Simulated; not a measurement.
**RaH2 (fluorite structure)**

Method: LDA, scalar-relativistic; no spin polarisation; PAW, 600 eV, Γ-centred 8×8×8 mesh, 0.05 eV Gaussian smearing; PAW files: the program's generated set soft_2.

```
Ra H
1.0
     0.00000    3.19800    3.19800
     3.19800    0.00000    3.19800
     3.19800    3.19800    0.00000
Ra H
1 2
Cartesian
  0.0000 0.0000 0.0000
  1.5990 1.5990 1.5990
  4.7970 4.7970 4.7970
```

This is a trial structure made by placing the elements on a prototype's sites, so it needn't be the stable form.

The cell above was scaled in volume, its shape and atoms being fixed by the lattice's symmetry. Energies are counted from the cell above.

Cell and atoms are those of this level's equilibrium.

```
V (Å³/atom)  ΔE (meV/atom)  P (GPa)  gap on the mesh (eV)
      20.93            3.2     1.25                  1.00
      21.37            0.7     0.57                  1.09
      21.80            0.0    -0.04                  1.13
      22.24            0.9    -0.60                  1.15
      22.68            3.2    -1.10                  1.16
```

Q: What do the points give for the equilibrium volume, the bulk modulus and its pressure derivative (third-order Birch–Murnaghan)?

A: V0 = 21.78 Å³/atom, B0 = 29 GPa, B0′ = 3.6.

B0·V0 = 29.3 GPa × 21.78 Å³ = 3.99 eV/atom sets the scale: near the minimum ΔE ≈ ½ B0 V0 x², with x = V/V0 − 1, and a pressure of 0.29 GPa squeezes the volume by about 1 %. At the ends of the curve: x = −3.9 % predicts 3.0 meV/atom and the run gives 3.2; x = +4.1 % predicts 3.4 meV/atom and the run gives 3.2. The lopsidedness is anharmonic: atoms resist being pushed together more than being pulled apart.

Kohn–Sham gaps of semilocal functionals lie under measured ones, often by a third or more. Spin–orbit coupling, which matters for such heavy elements, is left out.

Timing: 5 of the runs behind this (LDA single point; inputs of 3 atoms) took 2 to 5.2 s of wall time each (median 2.1 s), on 4 threads (processor not recorded). The program was a development build.
